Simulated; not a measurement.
# Is this PtWS₄ stable against decomposition?

All numbers below come from DFT PBE, scalar-relativistic, plane waves, PAW. All cells share a 420 eV cutoff and Γ-centred k meshes spaced at most about 0.3 Å⁻¹ (about 0.25 or finer for metals, 2π included). No spin polarisation.

Formation energies are uncorrected and refer to the elements' standard structures at the same level.

Temperature and zero-point effects are left out. Weakly bound directions are ill-defined at this level, which has no dispersion term (PtS2 P-3m1, WS2 P6_3/mmc). Spin–orbit coupling, which can matter for Pt and W, is left out. The reference form of S is held partly by dispersion forces, which this level lacks.

The competitors are the elements and 5 reference phases of this chemical system (from databases or known types: Pt2W, PtS, PtS2, PtW, WS2), relaxed at the same level; other known phases may be missing.

The candidate was reached from: ordered mixture on the cation sites of fluorite.

```
CELL_PARAMETERS angstrom
4.15357 0.00000 0.00000
0.00000 4.15357 0.00000
0.00000 0.00000 5.92086
ATOMIC_POSITIONS crystal
Pt 0.50000 0.50000 0.50000
W 0.00000 0.00000 0.00000
S 0.50000 0.00000 0.24047
S 0.00000 0.50000 0.75953
S 0.50000 0.00000 0.75953
S 0.00000 0.50000 0.24047
```

Task: Where does it stand against these competitors?

Result: Not stable. Its formation energy is 0.016 eV/atom. The lowest competing mixture at this composition is this:

```tsv
phase	space group	source	share of atoms	ΔE_f (eV/atom)
PtS2	P-3m1 (No. 164)	Materials Project	0.5000	-0.374
WS2	P6_3/mmc (No. 194)	Materials Project	0.5000	-0.833
```

The mixture lies at -0.603 eV/atom, and the candidate lies 0.62 eV/atom above it. The candidate matches no cell in the subsets of the Crystallography Open Database and the Materials Project at hand. The margin is far too high for a likely synthesis.
